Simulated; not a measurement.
CoW (rock salt), relaxed with PBE (plane waves, PAW): a = b = c = 4.876 Å, α = β = γ = 90.00°.

- ΔH_f (eV/atom) = 0.84
- B₀ by P(V) fit (GPa) = 234

### Question
The same phase is relaxed and computed with PBEsol in the same code. What are the cell and these values now?

### Answer
a = 4.8199 Å, b = 4.8199 Å, c = 4.8199 Å, α = 90.00°, β = 90.00°, γ = 90.00°.

* **ΔH_f (eV/atom)**: 0.85
* **B₀ by P(V) fit (GPa)**: 256

Typed or built starts, not in the databases checked: CoW, rock salt. Began spin-polarised and lost the moments: CoW, rock salt with PBE; CoW, rock salt with PBEsol. Unstable at this level: CoW, rock salt with PBEsol. All cells were relaxed under the symmetry of their starts (and spin orders); stability against distortions was not tested throughout. Scalar-relativistic: spin–orbit coupling is off unless named, which matters more the heavier the elements.

Potentials: the earlier of the program's two PAW sets. The files were generated under PBE; for other functionals the program regenerates the frozen cores, and for LDA and PBEsol the local potential too.

The program is a plane-wave DFT code.

Formation energies count from the lowest solids of the elements computed at the same level, not from gases.
